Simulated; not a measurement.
Al3Ni2:
```xyz
5
Lattice="4.0430 0.0000 0.0000 -2.0215 3.5013 0.0000 0.0000 0.0000 4.9056" Properties=species:S:1:pos:R:3 pbc="T T T"
Al     0.0000     0.0000     0.0000
Al     0.0000     2.3342     3.1769
Al     2.0215     1.1671     1.7287
Ni     0.0000     2.3342     0.7190
Ni     2.0215     1.1671     4.1866
```

Relaxed with PBE. Special points in fractions of this cell's reciprocal vectors: Γ (0.000, 0.000, 0.000); M (0.500, 0.000, 0.000); K (0.333, 0.333, 0.000); A (0.000, 0.000, 0.500); L (0.500, 0.000, 0.500); H (0.333, 0.333, 0.500).

List the band energies nearest the Fermi level at these points for PBE (plane waves, PAW).

In eV from the Fermi level; about four levels below and three above (degenerate sets whole), none deeper than 8.9 eV; points with the same levels are listed once.

```csv
k,below,above
Γ,-1.68 -1.60 -1.60 -1.25,1.23 1.23 3.08 3.08
M,-1.78 -1.49 -1.49 -1.23,1.30 1.97 2.18
K,-1.81 -1.81 -1.80 -0.81 -0.81,1.21 2.34 2.34
A,-1.71 -1.71 -1.71 -1.71,2.65 2.65 2.83 2.83
L,-1.69 -1.65 -1.02 -0.32,1.50 2.07 3.11
H,-1.58 -1.32 -1.32 -0.11,5.78 6.62 6.62
```

Space group P-3m1 (La2O3 or Ni2Al3 type). The workflow started from a Materials Project entry (that database holds measured and hypothetical structures alike); the Crystallography Open Database copy checked does not list it. Its standing as an ambient phase is unchecked. The cell keeps a stress of up to 0.2 GPa. The cell was relaxed with PBE under the symmetry of its start; its stability against distortions is not shown here. No spin polarisation was allowed.

Potentials: the later of the program's two PAW sets.
